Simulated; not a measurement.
A scan (energy against volume; even scaling of the relaxed cell, symmetry kept) gave these values. Method: PBE (plane waves to 420 eV, PAW, scalar-relativistic).

The bulk modulus at fixed cell shape B₀ (third-order Birch-Murnaghan fit) comes out as 234 GPa. The pressure derivative B₀′ (fit) is 4.8 and the equilibrium volume of the fit is 9.62 Å³/atom.

Question: Of these crystals, all scanned alike, which one is it?
(A) CdSiP₂ (chalcopyrite)
(B) BN (wurtzite)
(C) CrO₂ (rutile)
(D) La₂O₃ (A-La2O3 type, space group P-3m1)

Answer: C, CrO₂ (rutile). The others have, for the bulk modulus at fixed cell shape: CdSiP2 74.6 GPa, BN 371 GPa, La2O3 118 GPa

All were relaxed with their symmetry unable to fall. CrO2 is run spin-polarised and with no Hubbard U. La2O3 is run without spin polarisation. Relaxed CdSiP2 has the space group of a phase filed in the COD or a table of measured cells, and wasn't matched to it further. Relaxed CrO2 ends ferromagnetic. Other magnetic orders were not checked, so this need not be the ground state. (This holds for the magnetic or f-shell members.) With the shape held, the modulus is that of even scaling; a crystal free to change shape is softer.

(A scan under strain: stresses follow from slopes of the energy per volume, elastic moduli from its curvatures.)
